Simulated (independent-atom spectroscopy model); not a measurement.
X-ray reflectivity of LiNbO₃ / Al₂O₃ / In₂O₃ / SiC

Model calculation of the specular X-ray reflectivity by Parratt recursion with Névot-Croce roughness and Henke factors; no beam divergence or background; θ is the grazing angle of incidence, not 2θ. Photon energy 8047.8 eV; layers from the top.

| layer | density (g/cm³) | thickness (nm) | roughness of its top (nm) |
| --- | --- | --- | --- |
| LiNbO₃ | 4.28 | 14.7 | 0.9 |
| Al₂O₃ | 3.65 | 10.2 | 0.81 |
| In₂O₃ | 6.87 | 19.4 | 0.22 |
| SiC | 3.21 | substrate | 0.72 |

| θ (°) | log₁₀ R |
| --- | --- |
| 0.07 | -0.01 |
| 0.09 | -0.01 |
| 0.11 | -0.01 |
| 0.13 | -0.02 |
| 0.15 | -0.02 |
| 0.17 | -0.02 |
| 0.19 | -0.03 |
| 0.21 | -0.04 |
| 0.23 | -0.04 |
| 0.25 | -0.06 |
| 0.27 | -0.08 |
| 0.29 | -0.17 |
| 0.31 | -1.11 |
| 0.33 | -0.28 |
| 0.35 | -0.29 |
| 0.37 | -0.68 |
| 0.39 | -1.96 |
| 0.41 | -1.63 |
| 0.43 | -1.78 |
| 0.45 | -1.38 |
| 0.47 | -1.24 |
| 0.49 | -1.51 |
| 0.51 | -2.42 |
| 0.53 | -2.60 |
| 0.55 | -2.10 |
| 0.57 | -2.24 |
| 0.59 | -2.43 |
| 0.61 | -2.15 |
| 0.63 | -2.03 |
| 0.65 | -2.22 |
| 0.67 | -2.80 |
| 0.69 | -3.07 |
| 0.71 | -2.60 |
| 0.73 | -2.54 |
| 0.75 | -2.77 |
| 0.77 | -2.99 |
| 0.79 | -2.85 |
| 0.81 | -2.79 |
| 0.83 | -3.03 |
| 0.85 | -3.64 |
| 0.87 | -3.40 |
| 0.89 | -2.98 |
| 0.91 | -2.90 |
| 0.93 | -3.09 |
| 0.95 | -3.53 |
| 0.97 | -3.94 |
| 0.99 | -3.89 |
| 1.01 | -4.08 |
| 1.03 | -4.46 |
| 1.05 | -3.76 |
| 1.07 | -3.34 |
| 1.09 | -3.22 |
| 1.11 | -3.31 |
| 1.13 | -3.61 |
| 1.15 | -4.22 |
| 1.17 | -5.41 |
| 1.19 | -6.32 |
| 1.21 | -5.77 |
| 1.23 | -4.48 |
| 1.25 | -3.95 |

The reflectivity stays below one half from 0.37° on. Away from its ends the grid shows 11 minima deeper than 0.02 in log₁₀ R, and log₁₀ R is -4.0 at 1.25°.
